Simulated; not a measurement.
BW2:
```
CELL_PARAMETERS angstrom
      3.45829     0.00000     0.00000
      0.00000     3.45829     0.00000
      0.00000     0.00000     6.36330
ATOMIC_POSITIONS crystal
  W  0.00000 0.00000 0.00000
  W  0.50000 0.50000 0.00000
  W  0.50000 0.00000 0.35982
  W  0.00000 0.50000 0.64018
  B  0.50000 0.00000 0.72167
  B  0.00000 0.50000 0.27833
```

Relaxed with PBEsol. Special points in fractions of this cell's reciprocal vectors: Γ (0.000, 0.000, 0.000); X (0.000, 0.500, 0.000); M (0.500, 0.500, 0.000); Z (0.000, 0.000, 0.500); R (0.000, 0.500, 0.500); A (0.500, 0.500, 0.500).

Question: List the band energies nearest the Fermi level at these points for PBEsol (plane waves, PAW).

Answer: In eV from the Fermi level; about four levels below and three above (degenerate sets whole), none deeper than 8.9 eV; points with the same levels are listed once.

```json
[
 {"k": "Γ", "below": "-0.54 -0.39 -0.39 -0.01", "above": "1.23 2.23 2.37 2.37"},
 {"k": "X", "below": "-2.32 -2.32 -1.47 -1.47", "above": "0.16 0.16 0.73 0.73"},
 {"k": "M", "below": "-3.01 -3.01 -0.97 -0.97", "above": "0.71 0.71 1.33 1.33"},
 {"k": "Z", "below": "-1.68 -1.68 -0.84 -0.84 -0.68", "above": "0.93 1.42 1.68 1.68"},
 {"k": "R", "below": "-1.17 -1.17 -0.34 -0.34", "above": "0.55 0.55 1.36 1.36"},
 {"k": "A", "below": "-2.90 -2.90 -2.82 -2.82", "above": "1.01 1.01 1.52 1.52"}
]
```

Space group P4/nmm. The cell is a constructed one: a structure type filled with these elements; neither database checked (COD, Materials Project) lists it. COD files the formula under space group No. 140. Its standing as an ambient phase is unchecked. The PBEsol relaxation kept the symmetry of its start; whether a distortion lowers the energy is not shown. The run is not spin-polarised. Scalar-relativistic: spin–orbit coupling is off unless named, which matters more the heavier the elements.

Potentials: the earlier of the program's two PAW sets. The files were generated under PBE; for other functionals the program regenerates the frozen cores, and for LDA and PBEsol the local potential too.
